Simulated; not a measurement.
A plane-wave DFT run (scalar-relativistic PAW potentials unless the input names others): input and command.

```yaml
crystal:
  lattice:
    - [3.6828782763, 0.0, 0.0]
    - [-1.8414391381, 3.1894661463, 0.0]
    - [0.0, 0.0, 11.742185892]
  atoms:
    - { symbol: Ca, position: [0.66666667, 0.33333333, 0.0] }
    - { symbol: Ca, position: [0.0, 0.0, 0.2633899039] }
    - { symbol: Ca, position: [0.0, 0.0, 0.7366100961] }
    - { symbol: Mg, position: [0.66666667, 0.33333333, 0.5] }
basis:
  ecutwfc: 420
kpoints:
  mp_grid: { grid: [12, 12, 4] }
hamiltonian:
  xc: pbesol
scf:
  occupations: { method: gaussian, width: 0.1 }
  max_iter: 50
output:
  forces: true
  eigenvalues: true
  stress: true
total_charge: 4
```

```bash
dft run input.yaml --threads 1 --pin off --max-ram 1331MiB --backend cpu --events-out ev --progress --plain --runs-dir out
```

Abridged log:
```
Basis set: ecut = 420 eV, 2727 PW (Γ), exchange–correlation on 50×50×160 points (8 copies of the dense FFT grid, shifted against one another)
Bands: 22, of which v1, the nominal top of the filled ones, is band 18 counted from 1 (17 counted from 0)
Symmetry: 12 space group operations
k-points: 57 of 576 (time reversal used)
SCF iter   1: F=—  HF=-7329.783360 eV  |F-HF|=—  |Δ(HF+E_count)|=         —  Δρ=1.56e-1  dr2=4.92e1  ethr=1.77e-3  ⟨swp⟩=9.8  Hψ=8143  notcnv=0
SCF iter   2: F=—  HF=-7318.840299 eV  |F-HF|=—  |Δ(HF+E_count)|=    1.09e1  Δρ=7.52e-2  dr2=1.90e1  ethr=1.77e-3  ⟨swp⟩=5.9  Hψ=3712  notcnv=0
SCF iter   3: F=—  HF=-7314.771673 eV  |F-HF|=—  |Δ(HF+E_count)|=    4.07e0  Δρ=1.65e-2  dr2=1.80e0  ethr=1.77e-3  ⟨swp⟩=8.2  Hψ=4396  notcnv=0  defer=19
SCF iter   4: F=—  HF=-7314.536356 eV  |F-HF|=—  |Δ(HF+E_count)|=   2.35e-1  Δρ=4.41e-3  dr2=2.36e-2  ethr=1.77e-3  ⟨swp⟩=7.3  Hψ=3529  notcnv=0  defer=20
SCF iter   5: F=—  HF=-7314.541827 eV  |F-HF|=—  |Δ(HF+E_count)|=   5.47e-3  Δρ=1.09e-3  dr2=2.85e-3  ethr=6.54e-5  ⟨swp⟩=2.7  Hψ=2574  notcnv=0  defer=9
SCF iter   6: F=—  HF=-7314.542466 eV  |F-HF|=—  |Δ(HF+E_count)|=   6.39e-4  Δρ=3.12e-4  dr2=2.82e-4  ethr=7.91e-6  ⟨swp⟩=1.9  Hψ=1498  notcnv=0  defer=6
SCF iter   7: F=—  HF=-7314.542495 eV  |F-HF|=—  |Δ(HF+E_count)|=   2.92e-5  Δρ=1.21e-4  dr2=3.43e-5  ethr=7.83e-7  ⟨swp⟩=2.5  Hψ=1820  notcnv=0  defer=6
SCF iter   8: F=—  HF=-7314.542469 eV  |F-HF|=—  |Δ(HF+E_count)|=   2.67e-5  Δρ=4.08e-5  dr2=3.33e-6  ethr=9.53e-8  ⟨swp⟩=2.1  Hψ=1667  notcnv=0  defer=6
SCF iter   9: F=—  HF=-7314.542468 eV  |F-HF|=—  |Δ(HF+E_count)|=   2.21e-7  Δρ=1.08e-5  dr2=4.73e-7  ethr=9.25e-9  ⟨swp⟩=2.0  Hψ=2223  notcnv=0  defer=6
SCF iter  10: F=-7314.542468 eV  HF=-7314.542468 eV  |F-HF|=1.55e-8  |Δ(HF+E_count)|=   5.30e-9  Δρ=3.58e-6  dr2=2.94e-8  ethr=2.78e-10  ⟨swp⟩=11.8  Hψ=8223  notcnv=0
SCF 1 converged in 10 iterations: F = -7314.542468 eV  dr2 = 2.94e-8
SCF converged after 10 iterations
Free energy (F): -7314.542468 eV
Harris-Foulkes:  -7314.542468 eV  (|F-HF|=1.55e-8)
Internal energy: -7314.530141 eV  (E = F + TS)
E sigma→0 (E₀):  -7314.536305 eV
Entropy (-TS):   -0.012327 eV (-3.082 meV/atom)
Fermi energy:    5.236930 eV
--- Forces (eV/Å), atoms counted from 1 ---
  atom   1  Ca     0.00000000     0.00000000     0.00000000
  atom   2  Ca     0.00000000     0.00000000     0.34236244
  atom   3  Ca     0.00000000     0.00000000    -0.34236244
  atom   4  Mg     0.00000000     0.00000000     0.00000000
--- Stress (GPa, compression-positive) ---
       18.222873       0.000000       0.000000
        0.000000      18.222873       0.000000
        0.000000       0.000000      18.194552
  P = ⅓ Tr σ = 18.2134 GPa (182.134 kbar)
```

Problem. Find the fault.

Solution. The fault is a net charge on a solid that should be neutral, 4 electrons a cell too few, offset by a uniform background, so that energy and pressure hang on that convention (total_charge: not typed → 4, the first being the value of the sound run). Setting it back cures it. The run converged all the same, with a total energy on another zero, pressure 18.21 GPa (with the neutralising background of the charged cell), largest force 0.342 eV/Å, no gap on the mesh, so convergence alone doesn't show that an input is right. A reference run from the same start on usual settings converged with pressure 1.04 GPa, largest force 0.197 eV/Å, no gap on the mesh.

Time and hardware: of two timed runs behind this (inputs of 4 atoms), the shorter needed 34 s of wall time and the longer 41 s, on one thread (processor not recorded). Among them: PBEsol single point, 34 s. The program was a development build.
